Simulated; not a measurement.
According to PBEsol (plane waves, PAW), SnC in the wurtzite structure (P6_3mc) relaxes to a = 3.553 Å, c = 5.818 Å. Sn has 4 nearest neighbours from 2.18 Å (tetrahedral); C has 4 nearest neighbours from 2.18 Å (tetrahedral). Its formation energy from the elements is 0.78 eV/atom, with no fitted shifts.

The Kohn–Sham gap is 0.96 eV (direct). The valence maximum lies at Γ and the conduction minimum at Γ. Gap from PBEsol with spin–orbit coupling: 0.95 eV. The electron mass is 0.086, 0.10, 0.10 mₑ (principal values).

The bulk modulus is 135 GPa. The relaxed-ion elastic constants in GPa are C11 = 268, C12 = 83.4, C13 = 54.7, C33 = 298, C44 = 74.8. The elastic constants imply a Debye temperature near 475 K. Perturbation theory gives ε∞ = 9.68 (xx = yy), 10.1 (zz). Born charges are Sn +2.86, C -2.86 e. Without the LO–TO term the highest mode at Γ lies at 79.0 meV.

The start of the workflow was typed in or built on a structure type; neither database checked (COD, Materials Project) lists it. Whether it is the stable phase at ambient conditions was not checked. Symmetry was held in the PBEsol relaxation; whether a distortion lowers the energy is not shown. Its formation energy is positive at this level, so the cell may be metastable or incomplete. The references are the lowest solids computed at this level, not always the standard phases. Scalar-relativistic: spin–orbit coupling is off unless named, which matters more the heavier the elements.

Potentials: the earlier of the program's two PAW sets. The files were generated under PBE; for other functionals the program regenerates the frozen cores, and for LDA and PBEsol the local potential too.
